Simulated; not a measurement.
Crystals of one structure type (rock salt), relaxed and computed with DFT-PBE with PAW potentials.

```
crystal  a (Å)  gap (eV)  B₀ by P(V) fit (GPa)  ΔH_f (eV/atom)  electron conductivity mass (mₑ)
-------  -----  --------  --------------------  --------------  -------------------------------
MgO      4.255      4.46                   149           -2.67                             0.34
BeS      4.629      0.97                   107           -0.51                             0.38
MgS          …         …                     …               …                                …
PbS      6.009      0.50                  52.8           -0.55                             0.16
```

Problem. Some entries are withheld; supply them.

Solution. 
- MgS, a (Å): 5.230
- MgS, gap (eV): 2.76
- MgS, B₀ by P(V) fit (GPa): 73.9
- MgS, ΔH_f (eV/atom): -1.44
- MgS, electron conductivity mass (mₑ): 0.34

Typed or built starts, not in the databases checked: BeS, rock salt. All cells were relaxed under the symmetry of their starts (and spin orders); stability against distortions was not tested throughout. Scalar-relativistic: spin–orbit coupling is off unless named, which matters more the heavier the elements.

Potentials: the earlier of the program's two PAW sets.

Formation energies count from the lowest solids of the elements computed at the same level, not from gases.
